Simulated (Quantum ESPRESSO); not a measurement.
## Band energies of GaAlN₂ at -3 % isotropic strain

```xyz
4
Lattice="3.0487 0.0000 0.0000 0.0000 3.0487 0.0000 0.0000 0.0000 4.2912" Properties=species:S:1:pos:R:3 pbc="T T T"
N      1.5243     0.0000     3.1729
N      0.0000     1.5243     1.1182
Al     1.5243     1.5243     2.1456
Ga     0.0000     0.0000     0.0000
```

norm-conserving PBE (stringent potentials; Quantum ESPRESSO, 114 Ry, scalar-relativistic); path ΓXMΓZRAZ,XR,MA; energies in eV from the valence-band maximum.

```
k (1/Å)  point  band 13  band 14  band 15  band 16  band 17  band 18  band 19  band 20
-------  -----  -------  -------  -------  -------  -------  -------  -------  -------
0.00         Γ    -2.55    -2.55    -0.27     0.00     0.00     3.54     3.67     8.18
0.34              -3.69    -2.31    -1.40    -0.55    -0.06     4.42     4.83     9.00
0.80              -4.31    -3.79    -2.13    -1.44    -0.46     6.55     7.19     9.11
1.03         X    -4.69    -3.18    -3.06    -1.07    -0.75     7.50     7.89     8.50
1.15              -4.68    -3.16    -3.04    -1.17    -0.88     7.34     7.76     8.62
1.60              -4.72    -2.79    -2.74    -2.41    -2.36     4.90     5.11     8.16
2.06         M    -5.21    -2.49    -2.47    -2.47    -2.47     3.38     3.38     6.97
2.37              -4.82    -2.94    -2.93    -2.26    -2.23     3.97     4.39     7.53
2.79              -3.97    -3.54    -3.06    -1.42    -1.33     5.61     6.32     8.93
3.21              -3.01    -2.99    -0.97    -0.49    -0.31     4.55     4.55     8.90
3.52         Γ    -2.55    -2.55    -0.27     0.00     0.00     3.54     3.67     8.18
3.94              -2.18    -2.18    -1.55    -0.52    -0.52     4.46     5.16     8.63
4.25         Z    -2.57    -1.73    -1.73    -1.05    -1.05     5.67     5.81     8.82
4.35              -2.73    -1.72    -1.68    -1.07    -1.04     5.77     5.86     8.84
4.66              -4.29    -1.51    -1.38    -1.09    -0.91     6.37     6.72     8.87
5.07              -6.34    -1.12    -1.03    -0.71    -0.65     6.16     7.31     9.37
5.28         R    -6.66    -1.05    -0.96    -0.63    -0.61     5.99     7.29     9.67
5.38              -6.63    -1.17    -0.96    -0.80    -0.62     6.12     7.39     9.35
5.80              -5.89    -2.98    -2.75    -1.63    -1.53     7.14     7.43     8.08
6.21              -4.64    -4.43    -3.78    -3.34    -3.16     6.43     6.45     9.84
6.31         A    -4.56    -4.37    -3.55    -3.55    -3.53     6.41     6.41     9.93
6.51              -4.87    -4.35    -3.93    -2.94    -2.74     6.50     6.52     9.62
6.89              -5.15    -3.55    -3.54    -1.34    -1.02     7.36     7.48     8.28
7.28              -4.11    -2.53    -2.21    -0.96    -0.58     6.85     7.44     8.87
7.57              -3.00    -1.87    -1.54    -1.18    -0.92     6.00     6.02     8.88
7.77         Z    -2.57    -1.73    -1.73    -1.05    -1.05     5.67     5.81     8.82
7.77         X    -4.69    -3.18    -3.06    -1.07    -0.75     7.50     7.89     8.50
7.87              -4.88    -2.98    -2.89    -1.07    -0.74     7.55     7.80     8.49
8.29              -6.40    -1.27    -1.06    -1.03    -0.63     6.33     7.50     9.23
8.50         R    -6.66    -1.05    -0.96    -0.63    -0.61     5.99     7.29     9.67
8.50         M    -5.21    -2.49    -2.47    -2.47    -2.47     3.38     3.38     6.97
8.87              -4.97    -3.31    -3.06    -3.06    -2.93     4.74     4.74     8.25
9.23         A    -4.56    -4.37    -3.55    -3.55    -3.53     6.41     6.41     9.93
```

The PBE gap is indirect, 3.38 eV, from Γ to M; the smallest direct gap is 3.54 eV.

Spin-orbit splittings are left out.

Geometry strained from the cell relaxed with PBEsol, atoms relaxed again.

The structure is a Materials Project entry; no match was found in the copy of COD used, and its stability was not checked.
